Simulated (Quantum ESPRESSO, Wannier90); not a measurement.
Si (diamond), plane waves to Wannier functions

```yaml
crystal:
  lattice:
    - [0.00000, 2.72185, 2.72185]
    - [2.72185, 0.00000, 2.72185]
    - [2.72185, 2.72185, 0.00000]
  atoms:
    - { symbol: Si, position: [0.75000, 0.75000, 0.75000] }
    - { symbol: Si, position: [0.50000, 0.50000, 0.50000] }
```

Cell from Materials Project (mp-149), symmetrised, no further relaxation. This is the element's usual structure. Method: PBEsol plane waves in Quantum ESPRESSO 7.5 (PseudoDojo norm-conserving files, 29 Ry, no spin polarisation, no spin-orbit coupling), Bloch states on a 4×4×4 mesh through Γ, Wannier90 4.0.1. Density: 10×10×10 mesh, Gaussian smearing 0.01 Ry.

The lattice is scaled uniformly with fixed fractional positions, and at each scale an atom-like model (Si sp; disentangled, num_iter = 0) is made. Listed is the largest hopping of each kind of orbital pair shown, with the distance of the two functions' centres at scale 1; the mesh was not varied.

```json
[
 {"scale": "0.980", "gap (eV)": "0.365", "modulus of t, Si2 s–Si1 s at 2.36 Å (eV)": "1.885", "modulus of t, Si2 py–Si1 s at 2.36 Å (eV)": "1.504", "modulus of t, Si2 py–Si1 px at 2.36 Å (eV)": "1.354"},
 {"scale": "0.990", "gap (eV)": "0.424", "modulus of t, Si2 s–Si1 s at 2.36 Å (eV)": "1.830", "modulus of t, Si2 py–Si1 s at 2.36 Å (eV)": "1.471", "modulus of t, Si2 py–Si1 px at 2.36 Å (eV)": "1.326"},
 {"scale": "1.000", "gap (eV)": "0.479", "modulus of t, Si2 s–Si1 s at 2.36 Å (eV)": "1.770", "modulus of t, Si2 py–Si1 s at 2.36 Å (eV)": "1.436", "modulus of t, Si2 py–Si1 px at 2.36 Å (eV)": "1.306"},
 {"scale": "1.010", "gap (eV)": "0.528", "modulus of t, Si2 s–Si1 s at 2.36 Å (eV)": "1.712", "modulus of t, Si2 py–Si1 s at 2.36 Å (eV)": "1.402", "modulus of t, Si2 py–Si1 px at 2.36 Å (eV)": "1.280"},
 {"scale": "1.020", "gap (eV)": "0.574", "modulus of t, Si2 s–Si1 s at 2.36 Å (eV)": "1.659", "modulus of t, Si2 py–Si1 s at 2.36 Å (eV)": "1.368", "modulus of t, Si2 py–Si1 px at 2.36 Å (eV)": "1.258"}
]
```

Task: With |t| ∝ d^(−η), find η for each hopping from the ends of the series, and the volume deformation potential of the gap at scale 1.

Result: 
- Si2 s–Si1 s at 2.36 Å: η = −ln(1.659/1.885)/ln(1.020/0.980) = 3.2
- Si2 py–Si1 s at 2.36 Å: η = −ln(1.368/1.504)/ln(1.020/0.980) = 2.4
- Si2 py–Si1 px at 2.36 Å: η = −ln(1.258/1.354)/ln(1.020/0.980) = 1.8
Harrison's rules would take η = 2.0, 2.0, 2.0 for these pairs; they describe atomic orbitals, while these are orthogonalised and change shape with the volume.
Volume deformation potential of the gap: dE_g/d ln V = (0.528 − 0.424)/(3 ln(1.010/0.990)) = 1.7 eV.
